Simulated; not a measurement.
TiPt3:
Space group Pm-3m (No. 221); a = b = c = 3.921 Å, α = β = γ = 90.00°

| atom | site | symmetry | x | y | z |
|---|---|---|---|---|---|
| Ti | 1a | m-3m | 0.0000 | 0.0000 | 0.0000 |
| Pt | 3c | 4/mm.m | 0.0000 | 0.5000 | 0.5000 |

Relaxed with r²SCAN.

Question: Decompose the optical modes at the zone centre into irreducible representations, and say which are infrared and Raman allowed.

Answer: Point group m-3m: Γ_opt = 2T1u + T2u. Infrared: T1u. Raman: none.

Question: Assign frequencies (DFPT, the unnamed program at the r²SCAN level (PAW)).

Answer: T2u 103, T1u 155, T1u 174 cm⁻¹.

The cell was relaxed with r²SCAN under the symmetry of its start; of distortions, only those at the zone centre were tested. No spin polarisation was allowed. As this level gives no gap, phonon frequencies hold no LO–TO term and depend on the k-mesh and smearing (Fermi–Dirac, 0.1 eV here). Spin–orbit coupling is left out wherever it is not named.

Potentials: the later of the program's two PAW sets.
